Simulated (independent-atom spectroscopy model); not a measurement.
# X-ray reflectivity of InSb / SnO₂ / Rh / PbS / MgO

Simulated: specular X-ray reflectivity by Parratt recursion with Névot-Croce roughness and Henke factors; no beam divergence or background; θ is the grazing angle of incidence, not 2θ. Photon energy 10000 eV; layers from the top.

```
layer  density (g/cm³)  thickness (nm)  roughness of its top (nm)
 InSb             5.67            3.25                       0.49
 SnO₂             6.89            2.77                       0.66
   Rh            11.96            5.56                       0.69
  PbS             7.35            1.65                       0.37
  MgO             3.58       substrate                       0.55
```

```tsv
θ (°)	log₁₀ R
0.1	-0.02
0.15	-0.04
0.2	-0.05
0.25	-0.09
0.3	-0.17
0.35	-0.38
0.4	-0.82
0.45	-1.30
0.5	-1.44
0.55	-1.61
0.6	-2.02
0.65	-2.81
0.7	-3.49
0.75	-2.91
0.8	-2.84
0.85	-3.09
0.9	-3.71
0.95	-4.40
1	-3.67
1.05	-3.38
1.1	-3.34
1.15	-3.47
1.2	-3.77
1.25	-4.31
1.3	-5.07
1.35	-4.60
1.4	-4.33
1.45	-4.36
1.5	-4.66
1.55	-5.26
1.6	-5.11
1.65	-4.68
1.7	-4.55
1.75	-4.64
1.8	-4.97
1.85	-5.66
1.9	-5.82
1.95	-5.29
2	-5.14
2.05	-5.23
```

The reflectivity stays below one half from 0.35° on. Away from its ends the grid shows 5 minima deeper than 0.02 in log₁₀ R, and log₁₀ R is -5.2 at 2.05°.
